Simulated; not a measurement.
Input:

Input:
```yaml
crystal:
  lattice:
    - [2.7931858478, 0.0, 0.0]
    - [-1.3965929239, 2.4189699017, 0.0]
    - [0.0, 0.0, 40.0]
  periodic: [true, true, false]
  atoms:
    - { symbol: N, position: [0.3333333333, 0.6666666667, 0.4124441956] }
    - { symbol: Si, position: [0.6666666667, 0.3333333333, 0.4251486247] }
    - { symbol: N, position: [0.6666666667, 0.3333333333, 0.4688455508] }
    - { symbol: Mo, position: [0.0, 0.0, 0.5] }
    - { symbol: N, position: [0.6666666667, 0.3333333333, 0.5311544492] }
    - { symbol: Si, position: [0.6666666667, 0.3333333333, 0.5748513753] }
    - { symbol: N, position: [0.3333333333, 0.6666666667, 0.5875558044] }
kpoints:
  mp_grid: { grid: [18, 18, 1] }
basis: { xc_grid: 2 }
hamiltonian:
  xc: pbe
  pseudopotentials: { kind: paw }
scf:
  occupations: { method: gaussian, width: 0.005 }
relax:
  f_tol: 0.005
  max_steps: 150
output:
  eigenvalues: true
  stress: true
  write_potential: true
  volumetric_format: []
```

Output (shortened):

```
WARN output.stress: scf.convergence.dr2_threshold = 2.5e-8 eV (the default of a walk held to its f_tol) is looser than the 7e-10 eV advised for a printed …
Pseudopotential: N, paw, valence charge 5
Pseudopotential: Si, paw, valence charge 4
Pseudopotential: Mo, paw, valence charge 14
Functional definition: PBE
Crystal: 7 atoms, lattice volume = 270.265 Å³
Basis set: ecut = 420 eV, 5341 PW (Γ), exchange–correlation on 40×40×540 points (8 copies of the dense FFT grid, shifted against one another)
Bands: 28, of which v1, the nominal top of the filled ones, is band 21 counted from 1 (20 counted from 0)
Symmetry: 12 space group operations
Space group: P-6m2 (ITA 187), of the structure as read, at distance tolerance 6.5e-5 Å
k-points: 37 of 324 (time reversal used)
SCF 1 converged in 7 iterations: F = -7769.453814 eV  dr2 = 1.77e-7
relax step   1: F+E_penalty+E_count = -7769.45381435 eV  Δ(F+E_penalty+E_count) = +0.000e0 eV  max|allowed force component| = 1.073e0 eV/Å  Δτ_max = 0.0000 Å  (7 SCF iters, dr2 threshold 6.25e-7 eV, accepted)
Crystal: 7 atoms, lattice volume = 270.265 Å³
SCF 2 converged in 6 iterations: F = -7769.521130 eV  dr2 = 4.49e-6
relax step   2: F+E_penalty+E_count = -7769.52113010 eV  Δ(F+E_penalty+E_count) = -6.732e-2 eV  max|allowed force component| = 7.207e-1 eV/Å  Δτ_max = 0.0569 Å  (6 SCF iters, dr2 threshold 7.20e-5 eV, accepted)
Crystal: 7 atoms, lattice volume = 270.265 Å³
SCF 3 converged in 5 iterations: F = -7769.537902 eV  dr2 = 1.16e-5
relax step   3: F+E_penalty+E_count = -7769.53790208 eV  Δ(F+E_penalty+E_count) = -1.677e-2 eV  max|allowed force component| = 3.287e-1 eV/Å  Δτ_max = 0.0139 Å  (5 SCF iters, dr2 threshold 3.25e-5 eV, accepted)
Crystal: 7 atoms, lattice volume = 270.265 Å³
SCF 4 converged in 5 iterations: F = -7769.540814 eV  dr2 = 1.62e-5
relax step   4: F+E_penalty+E_count = -7769.54081372 eV  Δ(F+E_penalty+E_count) = -2.912e-3 eV  max|allowed force component| = 8.209e-2 eV/Å  Δτ_max = 0.0238 Å  (5 SCF iters, dr2 threshold 2.25e-5 eV, accepted)
Crystal: 7 atoms, lattice volume = 270.265 Å³
SCF 5 converged in 7 iterations: F = -7769.541738 eV  dr2 = 3.02e-9
relax step   5: F+E_penalty+E_count = -7769.54173757 eV  Δ(F+E_penalty+E_count) = -9.239e-4 eV  max|allowed force component| = 3.229e-3 eV/Å  Δτ_max = 0.0096 Å  (7 SCF iters, dr2 threshold 4.21e-7 eV, accepted)
Crystal: 7 atoms, lattice volume = 270.265 Å³
SCF 6 converged in 3 iterations: F = -7769.541738 eV  dr2 = 3.58e-9
relax step   6: F+E_penalty+E_count = -7769.54173757 eV  Δ(F+E_penalty+E_count) = +7.794e-10 eV  max|allowed force component| = 3.246e-3 eV/Å  Δτ_max = 0.0000 Å  (3 SCF iters, accepted)
WARN: The output density's exchange-correlation potential varies sharply where the density is thin …
SCF converged after 3 iterations
Stability not checked: this state was not tested for a lower state beside it, because too few of the mixer's solves of this state at the end of the SCF gave a …
Free energy (F): -7769.541738 eV
Harris-Foulkes:  -7769.541738 eV  (|F-HF|=1.00e-9)
Internal energy: -7769.541738 eV  (E = F + TS)
E sigma→0 (E₀):  -7769.541738 eV
Fermi energy:    -4.494717 eV
--- Per-component energies (eV) ---
  E_band       = -825.974546
  E_kinetic    = 1077.208318
  E_local      = -175046.306810  (includes V_loc(G=0)·N_el)
  E_nonlocal   = 374.282244
  E_hartree    = 86818.265703
  E_xc         = -543.542538
  E_vxc        = -640.577848  (∫ρ·V_xc dr)
  E_paw        = -4737.717707  (= ΣΔE_a)
  E_vpaw       = -227.118681  (= ΣTr[D̂ρ^β])
  E_aug_tail   = 0.000485  (compensation charges beyond the density's cutoff)
  E_ewald      = 84288.268567
  E_smearing   =  0.000000  (= −TS)
  E_closure    =  0.000000  (closes the sum)
  Σ components = -7769.541738   (vs F -7769.541738, Δ=0.00e0)
--- Forces (eV/Å), atoms counted from 1 ---
  atom   1  N      0.00000000     0.00000000     0.00148867
  atom   2  Si     0.00000000     0.00000000     0.00074248
  atom   3  N      0.00000000     0.00000000    -0.00324576
  atom   4  Mo     0.00000000     0.00000000     0.00000000
  atom   5  N      0.00000000     0.00000000     0.00324576
  atom   6  Si     0.00000000     0.00000000    -0.00074248
  atom   7  N      0.00000000     0.00000000    -0.00148867
  max |Σ_I F_I| component: 7.40e-16 eV/Å
--- 2D stress c σ (N/m, compression-positive) ---
       32.038075       0.000000       0.000000
        0.000000      32.038075       0.000000
        0.000000       0.000000       0.000000
  P = ½ c Tr σ = 32.0381 N/m
--- Band table (eV; the first three rows and the last of 37) ---
  k-point 0: bands = ["-66.8527", "-41.0414", "-40.3869", "-40.3869", "-24.9220", "-24.8407", "-21.9452", "-20.6053", "-14.4888", "-11.9867", "-10.0003", "-9.4948", "-9.4948", "-9.1598", "-9.1598", "-9.0702", "-9.0702", "-8.2068", "-7.8478", "-7.8478", …
  k-point 1: bands = ["-66.8470", "-41.0329", "-40.4288", "-40.3958", "-24.8652", "-24.7861", "-21.8928", "-20.5959", "-14.4253", "-11.9974", "-9.9963", "-9.6144", "-9.4616", "-9.4467", "-9.2640", "-9.2208", "-9.0883", "-8.2993", "-7.9221", "-7.7651", …
  k-point 2: bands = ["-66.8307", "-41.0083", "-40.5481", "-40.4212", "-24.6968", "-24.6241", "-21.7422", "-20.5701", "-14.2501", "-12.0336", "-10.2958", "-10.1459", "-9.7857", "-9.5915", "-9.4730", "-9.3906", "-9.0278", "-8.4662", "-8.1235", "-7.7295", …
  k-point 36: bands = ["-66.6369", "-41.3658", "-41.2099", "-40.7151", "-21.5435", "-21.5418", "-20.5864", "-20.1816", "-14.6674", "-14.5797", "-14.1430", "-14.0812", "-12.4842", "-11.5838", "-10.6503", "-10.5001", "-10.4992", "-8.7415", "-8.3458", "-7.9525", …
  ° read free of the cell's end (the report's vacuum.weakly_bound_levels)
--- Relaxed structure (6 steps of the walk, 6 accepted, 0 SCFs on fresh bases) ---
  F+E_penalty+E_count = -7769.54173757 eV   max|allowed force component| = 3.246e-3 eV/Å
  cell:  # Å, volume = 270.2653 Å³
    - [2.7931858478080973, 0.0, 0.0]
    - [-1.3965929239040487, 2.4189699016929875, 0.0]
    - [0.0, 0.0, 40.0]
  atoms:
    - { symbol: N, position: [0.33333333333333326, 0.6666666666666666, 0.41037836839562697] }
    - { symbol: Si, position: [0.6666666666666666, 0.33333333333333326, 0.42444302058276184] }
    - { symbol: N, position: [0.6666666666666666, 0.33333333333333326, 0.46795520222257586] }
    - { symbol: Mo, position: [-5.2867763078234667e-17, -4.758098676895717e-17, 0.5] }
    - { symbol: N, position: [0.6666666666666666, 0.33333333333333326, 0.5320447977774242] }
    - { symbol: Si, position: [0.6666666666666666, 0.33333333333333326, 0.575556979417238] }
    - { symbol: N, position: [0.33333333333333326, 0.6666666666666666, 0.5896216316043731] }
```

Cost: roughly 3 core-minutes on shared cores.

This run is a variant of the relaxed cell: strain -4 % along x, -4 % along y, atoms relaxed.

The layer was typed in or built on a layer type; whether it exists free-standing was not checked. The strained cell keeps its size and symmetry.

Potentials: the later of the program's two PAW sets.

The program is a plane-wave DFT code.
